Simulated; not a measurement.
Space group Fm-3m (No. 225); a = 5.213 Å, b = 5.213 Å, c = 5.213 Å, α = 90.00°, β = 90.00°, γ = 90.00°

```
atom  site  symmetry       x       y       z
----  ----  --------  ------  ------  ------
Zn      4a      m-3m  0.0000  0.0000  0.0000
Se      4b      m-3m  0.5000  0.5000  0.5000
```

List all atoms of the conventional cell.

8 atoms, in fractional coordinates:

```tsv
atom	x	y	z
Zn	0.0000	0.0000	0.0000
Zn	0.0000	0.5000	0.5000
Zn	0.5000	0.0000	0.5000
Zn	0.5000	0.5000	0.0000
Se	0.0000	0.0000	0.5000
Se	0.0000	0.5000	0.0000
Se	0.5000	0.0000	0.0000
Se	0.5000	0.5000	0.5000
```

Relaxed structure: LDA, not spin-polarised, no dispersion term. These elements were put into this structure type; it need not be a real phase. (spglib and pymatgen; tolerance 0.01 Å.)
